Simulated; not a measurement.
With the unnamed program at the r²SCAN level (PAW), ZnSe in the rock salt structure (Fm-3m) relaxes to a = 5.316 Å. Se has 6 nearest neighbours from 2.66 Å (octahedral); Zn has 6 nearest neighbours from 2.66 Å (octahedral). Its formation energy from the elements is -0.53 eV/atom, with no fitted shifts.

Electronic character: metallic (no gap).

An equation-of-state fit gives a bulk modulus of 80.9 GPa. The relaxed-ion elastic constants in GPa are C11 = 129, C12 = 56.9, C44 = 46.8. The elastic constants imply a Debye temperature near 321 K.

This is a known high-pressure phase of the composition, computed here at zero pressure and temperature. Symmetry was held in the r²SCAN relaxation; whether a distortion lowers the energy is not shown. As this level gives no gap, shear constants depend on the k-mesh and smearing (Fermi–Dirac, 0.1 eV here). The references are the lowest solids computed at this level, not always the standard phases. Spin–orbit coupling is left out wherever it is not named.

Potentials: the later of the program's two PAW sets.
